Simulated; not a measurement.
A run. Input:

Input:
```yaml
crystal:
  lattice:
    - [-1.655, 1.655, 1.655]
    - [1.655, -1.655, 1.655]
    - [1.655, 1.655, -1.655]
  atoms:
    - { symbol: Ta, position: [0.0, 0.0, 0.0] }
kpoints:
  mp_grid: { grid: [14, 14, 14] }
hamiltonian:
  xc: r2scan
  pseudopotentials: { paw: { folder: ./paw }, kind: paw }
scf:
  occupations: { method: gaussian, width: 0.1 }
relax:
  f_tol: 0.02
  max_steps: 150
  cell: {}
output: { eigenvalues: true }
```

Output (shortened):

```
Pseudopotential: Ta, paw, valence charge 13
Functional definition: r2SCAN
Crystal: 1 atoms, lattice volume = 18.132 Å³
Basis set: ecut = 500 eV, 459 PW (Γ), exchange–correlation on 96×96×96 points (64 copies of the dense FFT grid, shifted against one another)
Bands: 11, of which v1, the nominal top of the filled ones, is band 7 counted from 1 (6 counted from 0)
Symmetry: 48 space group operations
Space group: Im-3m (ITA 229), of the structure as read, at distance tolerance 2.6e-5 Å
k-points: 104 of 2744
iter 1 solved again at ethr=2.20e-3 eV; its pass at ethr=3.10e-3 eV (dr2=2.86e-1 eV) is discarded
SCF iter   1: F=—  HF=-9945.181391 eV  |F-HF|=—  |Δ(HF+E_count)|=         —  Δρ=3.99e-2  dr2=2.87e-1  dr2_τ=1.67e-2  ethr=2.20e-3  ⟨swp⟩=1.0  Hψ=7928  notcnv=0
preconditioner: auto → none
SCF iter   2: F=—  HF=-9945.170126 eV  |F-HF|=—  |Δ(HF+E_count)|=   1.13e-2  Δρ=1.75e-2  dr2=2.93e-2  dr2_τ=1.04e-2  ethr=2.20e-3  ⟨swp⟩=2.1  Hψ=2076  notcnv=0
SCF iter   3: F=—  HF=-9945.179842 eV  |F-HF|=—  |Δ(HF+E_count)|=   9.72e-3  Δρ=5.16e-3  dr2=1.65e-3  dr2_τ=2.65e-4  ethr=2.26e-4  ⟨swp⟩=3.0  Hψ=2169  notcnv=0
SCF iter   4: F=—  HF=-9945.181447 eV  |F-HF|=—  |Δ(HF+E_count)|=   1.60e-3  Δρ=3.53e-4  dr2=6.88e-6  dr2_τ=8.75e-7  ethr=1.27e-5  ⟨swp⟩=2.9  Hψ=1865  notcnv=0
SCF iter   5: F=—  HF=-9945.181462 eV  |F-HF|=—  |Δ(HF+E_count)|=   1.50e-5  Δρ=3.22e-5  dr2=8.92e-8  dr2_τ=8.25e-9  ethr=7.69e-10  ⟨swp⟩=5.0  Hψ=6560  notcnv=0
SCF iter   6: F=-9945.181462 eV  HF=-9945.181462 eV  |F-HF|=1.88e-9  |Δ(HF+E_count)|=   3.22e-8  Δρ=4.77e-6  dr2=1.20e-9  dr2_τ=1.04e-10  ethr=6.86e-10  ⟨swp⟩=2.9  Hψ=3738  notcnv=0
SCF 1 converged in 6 iterations: F = -9945.181462 eV  dr2 = 1.20e-9
relax step   1: F+E_penalty+E_count = -9945.18146162 eV  Δ(F+E_penalty+E_count) = +0.000e0 eV  max|allowed force component| = 0.000e0 eV/Å  Δτ_max = 0.0000 Å  P = -1.345 GPa  Ω = 18.132 Å³  (6 SCF iters, dr2 threshold 1.00e-7 eV, accepted)
Crystal: 1 atoms, lattice volume = 17.655 Å³
Basis set: ecut = 500 eV, 429 PW (Γ), exchange–correlation on 96×96×96 points (64 copies of the dense FFT grid, shifted against one another)
iter 1 solved again at ethr=5.00e-7 eV; its pass at ethr=3.10e-3 eV (dr2=6.50e-5 eV) is discarded
SCF iter   1: F=—  HF=-9945.164179 eV  |F-HF|=—  |Δ(HF+E_count)|=         —  Δρ=7.59e-4  dr2=5.49e-5  dr2_τ=1.01e-2  ethr=5.00e-7  ⟨swp⟩=2.1  Hψ=8286  notcnv=0
preconditioner: auto → none
SCF iter   2: F=—  HF=-9945.177009 eV  |F-HF|=—  |Δ(HF+E_count)|=   1.28e-2  Δρ=4.73e-4  dr2=1.58e-5  dr2_τ=7.41e-6  ethr=4.22e-7  ⟨swp⟩=2.2  Hψ=1875  notcnv=0
SCF iter   3: F=—  HF=-9945.177034 eV  |F-HF|=—  |Δ(HF+E_count)|=   2.42e-5  Δρ=2.93e-4  dr2=6.00e-6  dr2_τ=9.92e-7  ethr=1.22e-7  ⟨swp⟩=2.4  Hψ=1555  notcnv=0
SCF iter   4: F=-9945.177041 eV  HF=-9945.177041 eV  |F-HF|=2.04e-9  |Δ(HF+E_count)|=   7.43e-6  Δρ=8.79e-6  dr2=1.19e-8  dr2_τ=2.58e-9  ethr=7.69e-10  ⟨swp⟩=4.0  Hψ=5968  notcnv=0
SCF 2 converged in 4 iterations: F = -9945.177041 eV  dr2 = 1.19e-8
relax step   2: F+E_penalty+E_count = -9945.17704101 eV  Δ(F+E_penalty+E_count) = +4.421e-3 eV  max|allowed force component| = 0.000e0 eV/Å  Δτ_max = 0.0000 Å  P = +4.517 GPa  Ω = 17.655 Å³  energy of the carried Pulay correction = +1.005e-4 eV  (4 SCF iters, …
Crystal: 1 atoms, lattice volume = 18.021 Å³
iter 1 solved again at ethr=3.18e-7 eV; its pass at ethr=3.10e-3 eV (dr2=4.13e-5 eV) is discarded
SCF iter   1: F=—  HF=-9945.173910 eV  |F-HF|=—  |Δ(HF+E_count)|=         —  Δρ=5.91e-4  dr2=3.37e-5  dr2_τ=6.08e-3  ethr=3.18e-7  ⟨swp⟩=2.1  Hψ=8187  notcnv=0
preconditioner: auto → none
SCF iter   2: F=—  HF=-9945.181957 eV  |F-HF|=—  |Δ(HF+E_count)|=   8.05e-3  Δρ=3.85e-4  dr2=1.11e-5  dr2_τ=3.42e-6  ethr=2.59e-7  ⟨swp⟩=2.2  Hψ=1845  notcnv=0
SCF iter   3: F=—  HF=-9945.181971 eV  |F-HF|=—  |Δ(HF+E_count)|=   1.43e-5  Δρ=2.41e-4  dr2=4.33e-6  dr2_τ=6.07e-7  ethr=8.54e-8  ⟨swp⟩=2.0  Hψ=1322  notcnv=0
SCF iter   4: F=—  HF=-9945.181974 eV  |F-HF|=—  |Δ(HF+E_count)|=   2.50e-6  Δρ=1.17e-5  dr2=1.38e-8  dr2_τ=6.00e-9  ethr=3.33e-8  ⟨swp⟩=3.0  Hψ=1748  notcnv=0
SCF iter   5: F=—  HF=-9945.181974 eV  |F-HF|=—  |Δ(HF+E_count)|=   6.88e-8  Δρ=5.91e-6  dr2=3.25e-9  dr2_τ=2.21e-10  ethr=1.06e-10  ⟨swp⟩=2.1  Hψ=1436  notcnv=0
SCF iter   6: F=—  HF=-9945.181974 eV  |F-HF|=—  |Δ(HF+E_count)|=   2.89e-9  Δρ=1.38e-6  dr2=1.95e-10  dr2_τ=1.74e-11  ethr=2.50e-11  ⟨swp⟩=2.8  Hψ=1779  notcnv=0
SCF iter   7: F=—  HF=-9945.181974 eV  |F-HF|=—  |Δ(HF+E_count)|=  1.29e-10  Δρ=5.36e-7  dr2=2.77e-11  dr2_τ=2.04e-12  ethr=1.50e-12  ⟨swp⟩=2.0  Hψ=1632  notcnv=0
SCF iter   8: F=-9945.181974 eV  HF=-9945.181974 eV  |F-HF|=7.28e-12  |Δ(HF+E_count)|=  2.36e-11  Δρ=1.56e-8  dr2=2.12e-14  dr2_τ=1.29e-14  ethr=1.00e-12  ⟨swp⟩=5.0  Hψ=3900  notcnv=0
SCF 3 converged in 8 iterations: F = -9945.181974 eV  dr2 = 2.12e-14
relax step   3: F+E_penalty+E_count = -9945.18197361 eV  Δ(F+E_penalty+E_count) = -5.120e-4 eV  max|allowed force component| = 0.000e0 eV/Å  Δτ_max = 0.0000 Å  P = -0.048 GPa  Ω = 18.021 Å³  energy of the carried Pulay correction = +2.325e-5 eV  (8 SCF iters, accepted)
Crystal: 1 atoms, lattice volume = 18.021 Å³
iter 1 solved again at ethr=7.73e-9 eV; its pass at ethr=3.10e-3 eV (dr2=1.00e-6 eV) is discarded
SCF iter   1: F=—  HF=-9945.181949 eV  |F-HF|=—  |Δ(HF+E_count)|=         —  Δρ=1.21e-5  dr2=2.98e-9  dr2_τ=3.45e-8  ethr=7.73e-9  ⟨swp⟩=3.0  Hψ=9569  notcnv=0
preconditioner: auto → none
SCF iter   2: F=—  HF=-9945.181949 eV  |F-HF|=—  |Δ(HF+E_count)|=   5.74e-9  Δρ=6.08e-6  dr2=7.40e-10  dr2_τ=9.54e-10  ethr=2.29e-11  ⟨swp⟩=2.9  Hψ=1835  notcnv=0
SCF iter   3: F=-9945.181949 eV  HF=-9945.181949 eV  |F-HF|=1.27e-11  |Δ(HF+E_count)|=  8.26e-10  Δρ=2.58e-7  dr2=4.35e-12  dr2_τ=1.36e-12  ethr=1.00e-12  ⟨swp⟩=3.9  Hψ=4953  notcnv=0
SCF 4 converged in 3 iterations: F = -9945.181949 eV  dr2 = 4.35e-12
relax step   4: F+E_penalty+E_count = -9945.18194910 eV  Δ(F+E_penalty+E_count) = +2.451e-5 eV  max|allowed force component| = 0.000e0 eV/Å  Δτ_max = 0.0000 Å  P = -0.049 GPa  Ω = 18.021 Å³  stress off target by 4.86e-2 GPa  SCF on the basis re-selected at …
basis re-selected at this cell: Δ(F+E_penalty+E_count) = +2.451e-5 eV, ΔP = -0.001 GPa vs the last step
SCF converged after 3 iterations
Stability not checked: this state was not tested for a lower state beside it, because too few of the mixer's solves of this state at the end of the SCF gave a …
Free energy (F): -9945.181949 eV
Harris-Foulkes:  -9945.181949 eV  (|F-HF|=1.27e-11)
Internal energy: -9945.177786 eV  (E = F + TS)
E sigma→0 (E₀):  -9945.179868 eV
Entropy (-TS):   -0.004163 eV (-4.163 meV/atom)
Fermi energy:    18.355463 eV
--- Per-component energies (eV) ---
  E_band       = -118.130337
  E_kinetic    = 394.376311
  E_local      = -548.248745  (includes V_loc(G=0)·N_el)
  E_nonlocal   = -10.429183
  E_hartree    = 198.657017
  E_xc         = -305.422892
  E_vxc        = -259.842984  (∫ρ·V_xc dr)
  E_paw        = -8332.794614  (= ΣΔE_a)
  E_vpaw       = -104.329816  (= ΣTr[D̂ρ^β])
  E_aug_tail   = 0.000065  (compensation charges beyond the density's cutoff)
  E_vtau       = 13.030019  (kinetic-family band-sum trace: ∫τ·v_τ [+ j·A + Jᵃ·Aᵃ] dr)
  E_ewald      = -1340.559206
  E_core_change = -0.756538  (= ΣΔE_core)
  E_smearing   = -0.004163  (= −TS)
  E_closure    = 0.000000  (closes the sum)
  Σ components = -9945.181949   (vs F -9945.181949, Δ=0.00e0)
  [band-id]    e_kinetic+e_local+e_nonlocal+2·e_hartree+e_vxc+e_vpaw+e_augmentation_tail+e_vtau = -118.130299   (vs E_band -118.130337, Δ=3.81e-5)
--- Forces (eV/Å), atoms counted from 1 ---
  atom   1  Ta     0.00000000     0.00000000     0.00000000
  max |Σ_I F_I| component: 0.0 eV/Å
--- Stress (GPa, compression-positive) ---
       -0.048576       0.000000       0.000000
        0.000000      -0.048576       0.000000
        0.000000       0.000000      -0.048576
  P = ⅓ Tr σ = -0.0486 GPa (-0.486 kbar)
--- Band table (eV; the first three rows and the last of 104) ---
  k-point 0: bands = ["-50.5444", "-15.7888", "-15.7888", "-15.7888", "10.0239", "19.1818", "19.1818", "19.1818", "22.6741", "22.6741", "33.5755"]
  k-point 1: bands = ["-50.5382", "-15.8556", "-15.8091", "-15.7892", "10.2610", "19.0246", "19.1301", "19.4123", "22.4216", "22.6717", "33.7874"]
  k-point 2: bands = ["-50.5206", "-16.0397", "-15.8658", "-15.7903", "10.9318", "18.6147", "18.8972", "20.0920", "22.0148", "22.6876", "34.2390"]
  k-point 103: bands = ["-50.3237", "-16.6491", "-16.6491", "-16.6491", "14.3936", "14.3936", "25.4639", "25.4639", "25.4639", "27.2877", "27.2877"]
--- Relaxed structure (3 steps of the walk, 2 accepted, 1 SCFs on fresh bases) ---
  F+E_penalty+E_count = -9945.18194910 eV   max|allowed force component| = 0.000e0 eV/Å   (the final SCF, on the basis selected at the relaxed cell)
  cell:  # Å, volume = 18.0205 Å³
    - [-1.6515907017686589, 1.6515907017686589, 1.6515907017686589]
    - [1.6515907017686589, -1.6515907017686589, 1.6515907017686589]
    - [1.6515907017686589, 1.6515907017686589, -1.6515907017686589]
  atoms:
    - { symbol: Ta, position: [0.0, 0.0, 0.0] }
```

Cost: roughly 14 core-seconds on shared cores.

The cell was relaxed with r²SCAN under the symmetry of its start. The run is not spin-polarised. Spin–orbit coupling is left out wherever it is not named.

Potentials: the earlier of the program's two PAW sets. The files were generated under PBE; for other functionals the program regenerates the frozen cores, and for LDA and PBEsol the local potential too.

The program is a plane-wave DFT code.
